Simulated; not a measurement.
In plane-wave PAW PBEsol, IrPtN₂ in the trigonal phase (R-3m; Ir on 3b, Pt on 3a, N on 6c) relaxes to a = 2.927 Å, c = 18.634 Å. Ir has 6 nearest neighbours from 2.04 Å (octahedral); Pt has 2 nearest neighbours from 1.96 Å (linear). Against the elements it lies at 0.51 eV/atom, with no fitted shifts.

Electronic character: metallic (no gap). The magnetic state found is non-magnetic (starting moments vanished).

The bulk modulus is 221 GPa. The highest mode at Γ lies at 724 cm⁻¹.

The start of the workflow was typed in or built on a structure type; neither database checked (COD, Materials Project) lists it. Whether it is the stable phase at ambient conditions was not checked. The PBEsol relaxation kept the symmetry of its start; its stability against distortions is not shown here. The workflow began spin-polarised and lost its moments. Its formation energy is positive at this level, so the cell may be metastable or incomplete. As this level gives no gap, phonon frequencies hold no LO–TO term and depend on the k-mesh and smearing (Fermi–Dirac, 0.1 eV here). The references are the lowest solids computed at this level, not always the standard phases (solids in place of the gases). Spin–orbit coupling is left out wherever it is not named.

Potentials: the later of the program's two PAW sets.
